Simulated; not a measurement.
A starting guess for TiC:

```xyz
2
Lattice="2.8362 0.0000 0.0000 0.0000 2.8362 0.0000 0.0000 0.0000 2.8362" Properties=species:S:1:pos:R:3 pbc="T T T"
Ti     0.0000     0.0000     0.0000
C      1.4181     1.4181     1.4181
```

Question: What pressure does plane-wave PAW PBE find here?

Answer: -22.7 GPa.

Question: Cell and atoms are relaxed under the start's symmetry. What changes?

Answer: The volume shrinks by 12.8 % and the energy changes by -115 meV/atom; space group Pm-3m. Structure at the end of this first relaxation, on a coarse k-mesh:
```xyz
2
Lattice="2.7101 0.0000 0.0000 0.0000 2.7101 0.0000 0.0000 0.0000 2.7101" Properties=species:S:1:pos:R:3 pbc="T T T"
Ti     0.0000     0.0000     0.0000
C      1.3550     1.3550     1.3550
```

A made-up cell: these elements were put on the sites of a structure type; neither database checked (COD, Materials Project) lists it. It is not the phase usual at ambient conditions (space group No. 225). Symmetry was held in the PBE relaxation; whether a distortion lowers the energy is not shown. The run is not spin-polarised.

Potentials: the later of the program's two PAW sets.
